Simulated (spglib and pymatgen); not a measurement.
CuI: one structure

Space group P6₃mc (No. 186); a = b = 4.2437 Å, c = 6.9884 Å, α = β = 90.00°, γ = 120.00°

```csv
atom,site,symmetry,x,y,z
Cu,2b,3m.,0.3333,0.6667,0.3727
I,2b,3m.,0.3333,0.6667,0.0023
```

### Question
List the spots of the zero-order Laue zone for the beam along [211].

### Answer
one of each Friedel pair, out to 0.94 1/Å (kinematic intensities, thin crystal, no double diffraction; above 0.5 % of the strongest):

```csv
hkl,g (1/Å),d (Å),I (%)
1 -1 -1,0.307,3.253,35
0 1 -1,0.307,3.253,35
1 0 -2,0.395,2.532,17
1 -2 0,0.471,2.122,100
2 -2 -2,0.615,1.626,7.8
0 2 -2,0.615,1.626,7.8
2 -3 -1,0.734,1.362,6.8
1 -3 1,0.734,1.362,6.8
2 0 -4,0.790,1.266,0.6
2 -4 0,0.943,1.061,24
```

The structure is the DFT-relaxed one (GGA, GGA+U or r2SCAN) of Materials Project entry mp-569346. Analysis: spglib and pymatgen, 0.01 Å.
